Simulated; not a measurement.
YAs (rock salt, Fm-3m), a = b = c = 5.6965 Å, α = β = γ = 90.00°; the cell used has 2 atoms.

Relaxed with LDA.

### Question
Decompose the optical modes at the zone centre into irreducible representations, and say which are infrared and Raman allowed.

### Answer
Point group m-3m: Γ_opt = T1u. Infrared: T1u. Raman: none.

### Question
Assign frequencies (DFPT, DFT-LDA with PAW potentials).

### Answer
T1u 195 cm⁻¹.

The first step of the workflow began from a Materials Project structure, measured or hypothetical; the Crystallography Open Database files this formula in space group No. 225, but the cells were not matched. Its standing as an ambient phase is unchecked. The LDA relaxation kept the symmetry of its start; of distortions, only those at the zone centre were tested. No spin polarisation was allowed. As this level gives no gap, phonon frequencies hold no LO–TO term and depend on the k-mesh and smearing (Fermi–Dirac, 0.1 eV here).

Potentials: the later of the program's two PAW sets.
